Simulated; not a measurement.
ZrSiO4:
```
ZrSiO4
1.0
   -3.31180     3.31180     2.99435
    3.31180    -3.31180     2.99435
    3.31180     3.31180    -2.99435
Zr Si O
2 2 8
Direct
  0.75000   0.25000   0.50000
  0.00000   0.00000   0.00000
  0.25000   0.75000   0.50000
  0.50000   0.50000   0.00000
  0.13687   0.32090   0.81597
  0.07090   0.75493   0.68403
  0.50493   0.32090   0.18403
  0.07090   0.38687   0.31597
  0.61313   0.92910   0.68403
  0.67910   0.86313   0.18403
  0.24507   0.92910   0.31597
  0.67910   0.49507   0.81597
```

DFT-r²SCAN with PAW potentials gives a gap of 5.24 eV without spin–orbit coupling, maximum on the Γ–Z line, 11 % of the way from Γ, minimum off the standard path, at k = (0.177, 0.344, 0.240).

Q: What happens when spin–orbit coupling is switched on?

A: The gap is nearly the same, to 5.24 eV; maximum on the Γ–Z line, 11 % of the way from Γ, minimum off the standard path, at k = (0.188, 0.354, 0.229).

Q: Give the electron effective mass with spin–orbit coupling.

A: 1.6, 4.7, 12 mₑ (principal values).

Q: Give the hole effective mass with spin–orbit coupling.

A: 1.6, 1.6, 12 mₑ (principal values).

Space group I4_1/amd. The r²SCAN relaxation kept the symmetry of its start; of distortions, only those at the zone centre were tested. No spin polarisation was allowed.

Potentials: the later of the program's two PAW sets.
